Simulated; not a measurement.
Here is the system:

TiPbO3 (cubic perovskite)

```
TiPbO3
1.0
    3.96654     0.00000     0.00000
    0.00000     3.96654     0.00000
    0.00000     0.00000     3.96654
Pb Ti O
1 1 3
Direct
  0.00000   0.00000   0.00000
  0.50000   0.50000   0.50000
  0.00000   0.50000   0.50000
  0.50000   0.50000   0.00000
  0.50000   0.00000   0.50000
```

This relaxed cell (volume V₀) is scaled evenly in all directions, its shape held. Symmetry pins the atoms to their sites.

The numbers are results of PBE (plane waves to 420 eV, PAW, scalar-relativistic), not measurements. k mesh 8×8×8 (Γ-centred), Fermi-Dirac smearing 0.05 eV. Energies are smeared free energies. Compression counts positive. Spin-orbit coupling is left out, though Pb is heavy. The PAW data are the program's earlier set. This is a high-temperature form of TiPbO3. TiPbO3 is run without spin polarisation. TiPbO3 was relaxed with its symmetry unable to fall. The zero of ΔE is the relaxed starting cell.

The scan covers V/V₀ from 0.840 to 1.160 in 9 points.

Q: What is ΔE at V/V₀ = 1.160?

A: 131.5 meV/atom.

Q: What is ΔE at V/V₀ = 0.840?

A: 236.8 meV/atom.

Q: What pressure does the cell carry at V/V₀ = 0.840?

A: 44.5 GPa.

(A scan under strain: stresses follow from slopes of the energy per volume, elastic moduli from its curvatures.)
